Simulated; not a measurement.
ZnSnP2:
```
CELL_PARAMETERS angstrom
     -2.85119     2.85119     5.71794
      2.85119    -2.85119     5.71794
      2.85119     2.85119    -5.71794
ATOMIC_POSITIONS crystal
  Zn 0.75000 0.25000 0.50000
  Zn 0.00000 0.00000 0.00000
  Sn 0.25000 0.75000 0.50000
  Sn 0.50000 0.50000 0.00000
  P  0.37500 0.35279 0.47779
  P  0.64721 0.12500 0.02221
  P  0.87500 0.89721 0.52221
  P  0.10279 0.62500 0.97779
```

Relaxed with PBE.

Question: Decompose the optical modes at the zone centre into irreducible representations, and say which are infrared and Raman allowed.

Answer: Point group -42m: Γ_opt = A1 + 2A2 + 3B1 + 3B2 + 6E. Infrared: B2, E. Raman: A1, B1, B2, E.

Question: Assign frequencies (DFPT, plane-wave PAW PBE; without the LO–TO term).

Answer: E 82, B2 96, B1 99, E 110, E 167, B1 193, A2 287, A1 289, E 298, B2 302, E 309, E 317, A2 318, B1 335, B2 337 cm⁻¹.

Subscripts of B labels follow the axes of the standard setting.

Space group I-42d (chalcopyrite). The PBE relaxation kept the symmetry of its start. Scalar-relativistic: spin–orbit coupling is off unless named, which matters more the heavier the elements.

Potentials: the later of the program's two PAW sets.
